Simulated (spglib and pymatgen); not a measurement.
AgF$_{2}$: a form to analyse

```
CELL_PARAMETERS angstrom
      5.15030     0.00000     0.00000
      0.00000     5.61805     0.00000
      0.00000     0.00000     5.73746
ATOMIC_POSITIONS crystal
  Ag 0.50000 0.00000 0.50000
  Ag 0.50000 0.50000 0.00000
  Ag 0.00000 0.50000 0.50000
  Ag 0.00000 0.00000 0.00000
  F  0.68412 0.30512 0.62873
  F  0.31588 0.69488 0.37127
  F  0.31588 0.80512 0.87127
  F  0.68412 0.19488 0.12873
  F  0.18412 0.19488 0.37127
  F  0.81588 0.80512 0.62873
  F  0.81588 0.69488 0.12873
  F  0.18412 0.30512 0.87127
```

**Question.** Give the reciprocal lattice vectors (with 2π) and the volume of the Brillouin zone.

**Answer.** rows in 1/Å:
```
1.2200  0.0000  0.0000
0.0000  1.1184  0.0000
0.0000  0.0000  1.0951
```

Zone volume 1.494 Å⁻³.

**Question.** How many irreducible k-points remain of a Γ-centred 5×4×4 mesh, with time reversal?

**Answer.** 27 of 80.

Structure: Materials Project mp-2284, relaxed with DFT. (spglib and pymatgen; tolerance 0.01 Å.)
